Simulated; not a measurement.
## GdO in the rocksalt structure

The computed numbers are results of PBE, scalar-relativistic (collinear spin) in a plane-wave PAW code at 420 eV, 12×12×6 k-mesh, Gaussian smearing of 0.05 eV. The datasets are the program's generated set soft_2.

```xyz
4
Lattice="0.0000 2.4520 2.4520 2.4520 0.0000 2.4520 4.9040 4.9040 0.0000" Properties=species:S:1:pos:R:3 pbc="T T T"
Gd    2.4520    2.4520    2.4520
O     0.0000    0.0000    0.0000
Gd    4.9040    4.9040    2.4520
O     2.4520    2.4520    0.0000
```

This is a trial structure; measured cells of the compound in the Crystallography Open Database are in space group F-43m.

Magnetic state: antiferromagnetic, site spin moments Gd 6.76, -6.76 μB.

The cell has space group Fm-3m (read at 0.01 Å). In it the stress is 0.00, 0.00, 0.00, -0.04, -0.04, 0.04 GPa and the largest force component 0.000 eV/Å. Each change below starts from this cell, without further relaxation. Stress is in GPa, positive in compression, in the order xx, yy, zz, yz, xz, xy; energies are counted from the cell above and are free energies with the smearing's entropy, which match forces and stress in a metal.

Question: One atom was moved along a Cartesian axis, and these forces appeared. Which atom, and about how far?
| atom | Fx (eV/Å) | Fy | Fz |
| --- | --- | --- | --- |
| Gd1 | -0.012 | -0.154 | 0.012 |
| O2 | 0.000 | 0.067 | 0.000 |
| Gd3 | 0.013 | 0.015 | -0.013 |
| O4 | -0.001 | 0.072 | 0.001 |

Answer: Atom 1 (Gd) is moved by 0.02 Å along y; the energy changes by 1.5 meV per cell.

Question: One atom was moved along a Cartesian axis, and these forces appeared. Which atom, and about how far?
```
atom  Fx (eV/Å)      Fy      Fz
 Gd1      0.320   0.003  -0.003
  O2     -0.552   0.038  -0.038
 Gd3      0.239  -0.007   0.007
  O4     -0.007  -0.034   0.034
```

Answer: Atom 2 (O) is moved by 0.08 Å along x; the energy changes by 22.0 meV per cell.

Question: What stress follows from an engineering strain of -1 % in xy, atoms carried along?

Answer: 0.00, 0.00, -0.01, -0.04, -0.04, 0.70 GPa; the energy changes by 1.4 meV per cell.
The change of the stress over the strain gives a clamped-atom stiffness of about 66 GPa for this component.
In a harmonic crystal the energy would rise by V(½Cε² − σ₀ε), with σ₀ the stress of the unstrained cell, = 1.4 meV, which matches.

Question: What stress follows from an engineering strain of 1 % in yz, atoms carried along?

Answer: -0.01, 0.00, 0.00, -0.70, -0.04, 0.04 GPa; the energy changes by 1.4 meV per cell.
The change of the stress over the strain gives a clamped-atom stiffness of about 66 GPa for this component.
In a harmonic crystal the energy would rise by V(½Cε² − σ₀ε), with σ₀ the stress of the unstrained cell, = 1.4 meV, which matches.

Without a U the 4f levels of Gd lie too near the Fermi level, so their share of the states there, and what hangs on it, is overstated. These numbers lack spin–orbit coupling. The run wasn't fully tested for a lower electronic state. Site moments are of spin, integrated over atomic spheres.

Run times: 5 timed runs behind this (inputs of 4 atoms) took 30 to 57 s of wall time each (median 56 s), on 2 threads of Arm Neoverse V2. Launch command: `dft run input.yaml --threads 2 --pin off --max-ram 2662MiB --backend cpu --events-out ev --progress --plain --runs-dir out`. The hosts were shared, and the program was a development build.
